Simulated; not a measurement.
**How settings move the G0W0 gap of Na2ICl (ordering on rocksalt)**

An ordered 4-atom cell of Na2ICl on the rocksalt lattice (R-3m), relaxed with r2SCAN; one-shot G0W0 without spin-orbit coupling. Simulation only: spin-unpolarised, and no claim that this is the phase found in nature.

```xyz
4
Lattice="2.1414 1.2363 6.9778 -2.1414 1.2363 6.9778 0.0000 -2.4726 6.9778" Properties=species:S:1:pos:R:3 pbc="T T T"
Cl    2.1414    1.2363    6.9778
I     0.0000    0.0000   10.4666
Na    0.0000    0.0000    5.4494
Na    0.0000    0.0000   15.4838
```

Gaps are read over the mesh points alone. G0W0 here is at a finite number of bands, screening cutoff and k mesh, not at the basis limit.
```
start  potentials      frequency model   mesh  empty bands  screening cutoff (eV)  Kohn-Sham gap (eV)  G0W0 gap (eV)       rough cost
  PBE         PAW  contour deformation  4×4×4          180                     80                3.19           5.19   4 core-minutes
  PBE         PAW  contour deformation  4×4×4          416                    140                3.19           5.36  17 core-minutes
HSE06         PAW  contour deformation  4×4×4          416                    140                4.23           5.87  30 core-minutes
  LDA         PAW  contour deformation  4×4×4          416                    140                2.84           5.15  18 core-minutes
```

G0W0 moves the gap on the mesh from 3.19 eV (PBE) to 5.36 eV (direct at Γ). Renormalisation factors Z lie between 0.79 and 0.84.

Raising bands and cutoff together moves the gap by +0.17 eV (80 to 140 eV); the last step is still large, so the basis limit isn't reached. Starting from HSE06 (4.23 eV against PBE's 3.19 eV) gives 5.87 eV, +0.51 eV from G0W0@PBE at the same screening cutoff. Starting from LDA (2.84 eV against PBE's 3.19 eV) gives 5.15 eV, -0.21 eV from G0W0@PBE at the same screening cutoff.

Hardware used for the timed runs behind this: 2 threads of Arm Neoverse V1. The hosts were shared, and the program was a development build.
